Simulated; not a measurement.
## Settings compared: CsFeF$_{2}$

Run with:

```bash
dft run input.yaml --threads 1 --pin off --max-ram 2560MiB --backend cpu --events-out ev --progress --plain --runs-dir out
```

Input:

```yaml
crystal:
  lattice:
    - [5.31369925, 0.0, 0.0]
    - [2.65684963, -6.20440569, 0.0]
    - [0.0, 0.0, -5.52746864]
  atoms:
    - { symbol: Fe, position: [0.0, 0.0, 0.75] }
    - { symbol: Fe, position: [0.0, 0.0, 0.25] }
    - { symbol: F, position: [0.103, 0.794, 0.0] }
    - { symbol: F, position: [0.897, 0.206, 0.5] }
    - { symbol: F, position: [0.897, 0.206, 0.0] }
    - { symbol: F, position: [0.103, 0.794, 0.5] }
    - { symbol: Cs, position: [0.319, 0.362, 0.75] }
    - { symbol: Cs, position: [0.681, 0.638, 0.25] }
  symmetry: { tolerance: 0.0003 }
kpoints:
  mp_grid: { grid: [4, 4, 3], shift: [0, 0, 0] }
magnetization:
  spin_polarized: false
scf:
  occupations: { method: fermi_dirac, width: 0.0242 }
hamiltonian:
  pseudopotentials: { kind: paw }
  xc: r2scan
basis:
  ecutwfc: 500
output:
  forces: true
  stress: true
  eigenvalues: true
relax:
  max_steps: 40
  cell: {}
```

Origin of the cell: a known structure type with other elements, at an estimated volume, so it need not be a known compound.

Output of this run (shortened):

```
SCF iter   1: F=—  HF=-23582.001319 eV  Δρ=1.70e-2  dr2=3.35e-1  dr2_τ=3.18e-1  defer=3
SCF iter   2: F=—  HF=-23582.331451 eV  Δρ=2.90e-2  dr2=4.02e-1  dr2_τ=2.16e-2  defer=36
SCF iter   3: F=—  HF=-23582.265923 eV  Δρ=1.49e-2  dr2=9.39e-2  dr2_τ=8.92e-3  defer=36
SCF iter   4: F=—  HF=-23582.258447 eV  Δρ=6.96e-3  dr2=2.03e-2  dr2_τ=1.67e-3  defer=36
SCF iter   5: F=—  HF=-23582.258376 eV  Δρ=3.44e-3  dr2=4.86e-3  dr2_τ=2.25e-4  defer=36
[… 3 lines left out …]
SCF iter   9: F=—  HF=-23582.259122 eV  Δρ=2.61e-4  dr2=3.76e-5  dr2_τ=2.30e-6  defer=36
SCF iter  10: F=—  HF=-23582.259197 eV  Δρ=1.51e-4  dr2=1.70e-5  dr2_τ=6.43e-7  defer=36
SCF iter  11: F=—  HF=-23582.259196 eV  Δρ=9.58e-5  dr2=7.51e-6  dr2_τ=3.17e-7  defer=36
SCF iter  12: F=—  HF=-23582.259196 eV  Δρ=4.77e-5  dr2=1.27e-6  dr2_τ=5.55e-8  defer=36
SCF iter  13: F=-23582.259196 eV  HF=-23582.259196 eV  Δρ=5.54e-6  dr2=2.73e-8  dr2_τ=1.53e-9
relax step   1: F+E_penalty+E_count = -23582.259196 eV  Δ(F+E_penalty+E_count) = +0.000e0 eV  max|allowed force component| = 1.070e0 eV/Å  Δτ_max = 0.0000 Å  P = +2.670 GPa  Ω = 182.231 Å³  ( […]
relax step   2: F+E_penalty+E_count = -23582.454910 eV  Δ(F+E_penalty+E_count) = -1.957e-1 eV  max|allowed force component| = 6.462e-1 eV/Å  Δτ_max = 0.1950 Å  P = +1.688 GPa  Ω = 180.997 Å³ […]
relax step   3: F+E_penalty+E_count = -23582.520173 eV  Δ(F+E_penalty+E_count) = -6.526e-2 eV  max|allowed force component| = 2.657e-1 eV/Å  Δτ_max = 0.0452 Å  P = +0.617 GPa  Ω = 181.019 Å³ […]
relax step   4: F+E_penalty+E_count = -23582.550070 eV  Δ(F+E_penalty+E_count) = -2.990e-2 eV  max|allowed force component| = 1.065e-1 eV/Å  Δτ_max = 0.0348 Å  P = -0.147 GPa  Ω = 181.327 Å³ […]
relax step   5: F+E_penalty+E_count = -23582.427163 eV  Δ(F+E_penalty+E_count) = +1.229e-1 eV  max|allowed force component| = 9.250e-1 eV/Å  Δτ_max = 0.1546 Å  P = -1.978 GPa  Ω = 179.723 Å³ […]
[… 2 lines left out …]
relax step   8: F+E_penalty+E_count = -23582.633913 eV  Δ(F+E_penalty+E_count) = -3.037e-2 eV  max|allowed force component| = 1.295e-2 eV/Å  Δτ_max = 0.0360 Å  P = -0.174 GPa  Ω = 178.086 Å³ […]
relax step   9: F+E_penalty+E_count = -23582.635692 eV  Δ(F+E_penalty+E_count) = -1.779e-3 eV  max|allowed force component| = 1.810e-2 eV/Å  Δτ_max = 0.0200 Å  P = -0.008 GPa  Ω = 176.625 Å³ […]
relax step  10: F+E_penalty+E_count = -23582.635908 eV  Δ(F+E_penalty+E_count) = -2.155e-4 eV  max|allowed force component| = 1.133e-2 eV/Å  Δτ_max = 0.0143 Å  P = +0.048 GPa  Ω = 176.690 Å³ […]
relax step  11: F+E_penalty+E_count = -23582.635909 eV  Δ(F+E_penalty+E_count) = -1.237e-6 eV  max|allowed force component| = 2.127e-3 eV/Å  Δτ_max = 0.0042 Å  P = -0.001 GPa  Ω = 176.832 Å³ […]
relax step  12: F+E_penalty+E_count = -23582.631655 eV  Δ(F+E_penalty+E_count) = +4.254e-3 eV  max|allowed force component| = 2.127e-3 eV/Å  Δτ_max = 0.0000 Å  P = -0.004 GPa  Ω = 176.832 Å³  stress off target by 1.70e-2 GPa […]
SCF 12 converged in 10 iterations: F = -23582.631655 eV  dr2 = 7.76e-12
basis re-selected at this cell: Δ(F+E_penalty+E_count) = +4.254e-3 eV, ΔP = -0.003 GPa vs the last step (what re-selecting the basis moved, of the pressure what is left beyond the Pulay corre […]
SCF converged after 10 iterations
Free energy (F): -23582.631655 eV
Harris-Foulkes:  -23582.631655 eV  (|F-HF|=1.46e-11)
Internal energy: -23582.600568 eV  (E = F + TS)
E sigma→0 (E₀):  -23582.616111 eV
Entropy (-TS):   -0.031088 eV (-3.886 meV/atom)
Fermi energy:    7.093281 eV
--- Per-component energies (eV) ---
  E_band       = -1072.187409
  E_kinetic    = 1820.874486
  E_local      = -13019.236609  (includes V_loc(G=0)·N_el)
  E_nonlocal   = 808.701508
  E_hartree    = 5642.703342
  E_xc         = -865.324606
  E_vxc        = -1070.426575  (∫ρ·V_xc dr)
  E_paw        = -13761.479170  (= ΣΔE_a)
  E_vpaw       = -968.081249  (= ΣTr[D̂ρ^β])
  E_aug_tail   = 0.004651  (compensation charges beyond the density's cutoff)
  E_vtau       = 70.569807  (kinetic-family band-sum trace: ∫τ·v_τ [+ j·A + Jᵃ·Aᵃ] dr)
  E_ewald      = -4208.239412
  E_core_change = -0.604758  (= ΣΔE_core)
  E_smearing   = -0.031088  (= −TS)
  Σ components = -23582.631655   (vs F -23582.631655, Δ=0.00e0)
--- Forces (eV/Å), atoms counted from 1 ---
  atom   1  Fe     0.000000    -0.001244     0.000000
  atom   2  Fe    -0.000000     0.001244     0.000000
  atom   3  F      0.000000    -0.002127     0.000631
  atom   4  F     -0.000000     0.002127     0.000631
  atom   5  F     -0.000000     0.002127    -0.000631
  atom   6  F      0.000000    -0.002127    -0.000631
  atom   7  Cs    -0.000000     0.000492     0.000000
  atom   8  Cs     0.000000    -0.000492     0.000000
  max |Σ_I F_I| component: 4.34e-19 eV/Å
--- Stress (GPa, compression-positive) ---
       -0.017046      -0.000000      -0.000000
       -0.000000       0.005068       0.000000
       -0.000000       0.000000       0.000848
  P = ⅓ Tr σ = -0.0037 GPa (-0.037 kbar)
--- Relaxed structure (11 steps of the walk, 10 accepted, 1 SCFs on fresh bases) ---
  F+E_penalty+E_count = -23582.631655 eV   max|allowed force component| = 2.127e-3 eV/Å   (the final SCF, on the basis selected at the relaxed cell)
  cell:  # Å, volume = 176.8320 Å³
    - [5.571519, 2.244e-9, 0.0]
    - [2.785759, -6.104766, 0.0]
    - [0.0, 0.0, -5.198981]
  atoms:
    - { symbol: Fe, position: [0.001938, -0.003877, 0.750000] }
    - { symbol: Fe, position: [-0.001938, 0.003877, 0.250000] }
    - { symbol: F, position: [0.117253, 0.765493, 0.002572] }
    - { symbol: F, position: [0.882747, 0.234507, 0.502572] }
    - { symbol: F, position: [0.882747, 0.234507, -0.002572] }
    - { symbol: F, position: [0.117253, 0.765493, 0.497428] }
    - { symbol: Cs, position: [0.339063, 0.321873, 0.750000] }
    - { symbol: Cs, position: [0.660937, 0.678127, 0.250000] }
```

The same input was run again with these changes:

1. `basis.ecutwfc` 500 → "250 eV"; `scf.eigensolver.kind` default → davidson; `scf.occupations.width` 0.0242 → default; `scf.occupations.method` fermi_dirac → tetrahedron
2. `hamiltonian.hubbard` default → { sites: [{ species: Fe, l: d, u_eff: 5.0 }], double_counting: amf }
3. `crystal.symmetry` { tolerance: 0.0003 } → { detect: false }; `scf.mixing.algorithm` default → msr1; `scf.mixing.beta` default → 0.5; `scf.mixing.ndim` default → 2; `basis.ecutrho_ratio` default → 12
4. `scf.max_iter` default → 2

| run | end | SCF iterations | volume (Å³/atom) | max force component (eV/Å) | gap on mesh (eV) | moment (μB) | ΔE(σ→0) (meV/atom) |
| --- | --- | --- | --- | --- | --- | --- | --- |
| base | converged | 125 | 22.10 | 0.002 | none | – | 0 |
| 1 | relaxation steps ran out | 457 | – | – | – | – | – |
| 2 | converged | 95 | 23.92 | 0.002 | none | – | – |
| 3 | cut by time | 65 | – | – | – | – | – |
| 4 | SCF not converged | 2 | – | – | – | – | – |

Energies are compared only where functional, datasets, charge and starting cell are the same.

Caveats of the base run: no spin polarisation, so a magnetic state may lie lower; the k mesh is coarse if the cell is a metal; the relaxation held the start's symmetry, so the end may be a saddle point.

Time of the base run: 5.4 min on 1 thread of Intel(R) Xeon(R) Platinum 8259CL CPU @ 2.50GHz (Skylake/Cascade Lake), with other jobs on the host, peak memory 1 GiB, from the program's own first density.
